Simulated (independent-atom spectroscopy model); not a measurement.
**EuBPt₄: electron backscattering and penetration**

Material: EuBPt₄, density 15.41 g/cm³ (from a cell in the Crystallography Open Database). Monte Carlo simulation with 6000 electron tracks, free-atom Dirac elastic cross sections and the Joy-Luo stopping power; no straggling, secondaries or channelling.

Beam tilt 30° from the normal.

```
beam (keV)  backscatter coefficient  mean exit energy / beam energy  depth holding 99 % of tracks (nm)  median deposition depth (nm)  radius holding 90 % of exits (nm)
         7                     0.49                            0.77                                130                            35                                 66
        20                     0.51                            0.79                                620                           180                                330
        30                     0.50                            0.79                               1200                           340                                620
```

Run: 1.5 s of CPU time on 1 thread of Intel(R) Xeon(R) Processor @ 2.60GHz (shared host), peak memory 0.87 GiB.
